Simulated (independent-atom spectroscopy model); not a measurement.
Simulated: angle-resolved photoelectron peak ratio of a uniform film on a substrate, with effective attenuation lengths from TPP-2M inelastic mean free paths (nominal band gaps) corrected for elastic scattering by the single-scattering albedo, Dirac-Hartree-Slater cross sections, magic-angle geometry in the dipole approximation. Angles are from the surface normal. Film NbN (8.29 g/cm³) on Al₂O₃ (3.95 g/cm³), photon energy 5414.7 eV, peaks Nb 2p3/2 (film) and Al 1s (substrate).

Attenuation lengths: 3.46 nm for the film peak in the film, 4.27 nm for the substrate peak in the film and 6.94 nm in the substrate.

Q: The model is R = R∞·[1 − exp(−d/(L_f cos θ))]/exp(−d/(L_s cos θ)), with L_f and L_s the lengths of the film and substrate peaks in the film, and R∞ = 1.940 the ratio of the two bulk signals. How thick is the film?

| emission angle (°) | film/substrate ratio |
| --- | --- |
| 0 | 0.752 |
| 10 | 0.765 |
| 20 | 0.807 |
| 30 | 0.885 |
| 40 | 1.02 |
| 45 | 1.12 |
| 50 | 1.25 |
| 55 | 1.44 |

A: d = 1.2 nm. At normal emission 1 − exp(−d/L_f) = 0.293 and exp(−d/L_s) = 0.755, which gives R ≈ 0.752.
